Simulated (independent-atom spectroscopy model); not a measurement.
Simulated microprobe data: single-scattering Monte Carlo (8000 tracks, Dirac elastic cross sections, Joy-Luo stopping), k-ratios against notional pure-element standards, absorption on the way out, no fluorescence or Coster-Kronig feeding. H to Be give no line.

Task: At 15 keV and take-off angle 40° a compound of density 3.364 g/cm³ gives the k-ratios Rb Lα 0.326, Nb Lα 0.154, Cu Kα 0.138, S Kα 0.242. It holds only these elements. What is its simplest formula?

Result: The composition follows by iterating the matrix correction: Rb₂NbCuS₄, with mass fractions Rb 37.5 %, Nb 20.4 %, Cu 13.9 %, S 28.2 %. The matrix corrections, mass fraction over k-ratio, are Rb 1.15, Nb 1.32, Cu 1.01, S 1.16; the escaping fractions of the generated X-rays are Rb 0.73, Nb 0.67, Cu 0.98, S 0.71.

Run: 2.8 s of CPU time on 1 thread of Intel(R) Xeon(R) Processor @ 2.60GHz (shared host), peak memory 0.87 GiB. The time includes the standards where they had not yet been cached.
